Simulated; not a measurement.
Consider the following.

Interlayer sliding in a free bilayer taken from bulk TiS2 (CdI2 type): the upper half of the atoms below is shifted in the plane.

```yaml
crystal:
  lattice:
    - [3.36059, 0.00000, 0.00000]
    - [1.68029, 2.91036, 0.00000]
    - [0.00000, 0.00000, 23.37827]
  atoms:
    - { symbol: S, position: [0.66667, 0.66667, 0.31939] }
    - { symbol: Ti, position: [0.00000, 0.00000, 0.38086] }
    - { symbol: S, position: [0.33333, 0.33333, 0.44192] }
    - { symbol: S, position: [0.66667, 0.66667, 0.55808] }
    - { symbol: Ti, position: [0.00000, 0.00000, 0.61914] }
    - { symbol: S, position: [0.33333, 0.33333, 0.68061] }
```

In-plane vectors a = (3.361, 0.000) Å, b = (1.680, 2.910) Å, area 9.78 Å². The shift is x·a + y·b, and the map repeats with period 1 in x and y. Atoms relax along the normal only. γ = [E(shift) − E(0)] / area.

The numbers are results of PBE-D3(BJ) (plane waves to 420 eV, PAW, scalar-relativistic), not measurements. k mesh 16×16×1 (Γ-centred), Fermi-Dirac smearing 0.05 eV. E is the zero-smearing estimate. At this level the bands of TiS2 touch or barely overlap. TiS2 is run without spin polarisation. TiS2 was relaxed with its symmetry unable to fall. γ is measured from zero shift.

The scan covers x from 0.000 to 0.833 in 6 points and y from 0.000 to 0.833 in 6 points.

Q: Where does the grid have local minima besides zero shift?

A: (x, y) = (2/6, 2/6) at 84 mJ/m².

Q: Stepping between nearest grid points (6 neighbours each), what is the highest γ met on the easiest way from zero shift to the shift a?

A: 91 mJ/m².

Q: Which grid point, or set of equal points, is the highest, and at what γ?

A: x = 0.667, y = 0.667 (165 mJ/m²).

Q: Which atoms are eclipsed at x = 0.667, y = 0.667?

A: S above S, S above Ti, Ti above S.

(The slope of γ gives the shear force per area between the displaced halves; near zero shift its curvature is an elastic stiffness.)
